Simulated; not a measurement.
A starting guess for AgAu:

```xyz
2
Lattice="2.9385 0.0000 0.0000 0.0000 2.9385 0.0000 0.0000 0.0000 3.8515" Properties=species:S:1:pos:R:3 pbc="T T T"
Ag     1.4692     1.4692     1.9258
Au     0.0000     0.0000     0.0000
```

Task: What pressure does PBE in a plane-wave PAW code find here?

Result: 10.1 GPa.

Task: Cell and atoms are relaxed under the start's symmetry. What changes?

Result: The volume grows by 7.2 % and the energy changes by -50 meV/atom; space group P4/mmm. Structure at the end of this first relaxation, on a coarse k-mesh:
```xyz
2
Lattice="2.9056 0.0000 0.0000 0.0000 2.9056 0.0000 0.0000 0.0000 4.2237" Properties=species:S:1:pos:R:3 pbc="T T T"
Ag     1.4528     1.4528     2.1118
Au     0.0000     0.0000     0.0000
```

The start of the workflow was typed in or built on a structure type; neither database checked (COD, Materials Project) lists it. Its standing as an ambient phase is unchecked. Symmetry was held in the PBE relaxation; whether a distortion lowers the energy is not shown. The run is not spin-polarised. Scalar-relativistic: spin–orbit coupling is off unless named, which matters more the heavier the elements.

Potentials: the earlier of the program's two PAW sets.
